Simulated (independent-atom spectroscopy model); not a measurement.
X-ray reflectivity of HfO₂ / MgO

Model calculation of the specular X-ray reflectivity by Parratt recursion with Névot-Croce roughness and Henke factors; no beam divergence or background; θ is the grazing angle of incidence, not 2θ. Photon energy 8047.8 eV; layers from the top.

```
layer  density (g/cm³)  thickness (nm)  roughness of its top (nm)
 HfO₂             9.41            7.49                       0.51
  MgO             3.58       substrate                       0.94
```

(θ (°), log₁₀ R): (0.100, -0.02), (0.150, -0.02), (0.200, -0.04), (0.250, -0.05), (0.300, -0.16), (0.350, -0.29), (0.400, -0.46), (0.450, -0.68), (0.500, -0.96), (0.550, -1.31), (0.600, -1.72), (0.650, -2.19), (0.700, -2.58), (0.750, -2.64), (0.800, -2.55), (0.850, -2.51), (0.900, -2.53), (0.950, -2.62), (1.000, -2.75), (1.050, -2.93), (1.100, -3.15), (1.150, -3.38), (1.200, -3.58), (1.250, -3.71), (1.300, -3.75), (1.350, -3.76), (1.400, -3.78), (1.450, -3.82), (1.500, -3.89), (1.550, -3.99), (1.600, -4.12), (1.650, -4.25), (1.700, -4.39), (1.750, -4.51), (1.800, -4.61), (1.850, -4.69), (1.900, -4.76), (1.950, -4.82), (2.000, -4.89), (2.050, -4.97), (2.100, -5.06), (2.150, -5.16), (2.200, -5.26), (2.250, -5.36), (2.300, -5.46), (2.350, -5.56), (2.400, -5.65), (2.450, -5.74), (2.500, -5.82), (2.550, -5.91)

The reflectivity stays below one half from 0.4° on. Away from its ends the grid shows 1 minimum deeper than 0.02 in log₁₀ R, and log₁₀ R is -5.9 at 2.55°.
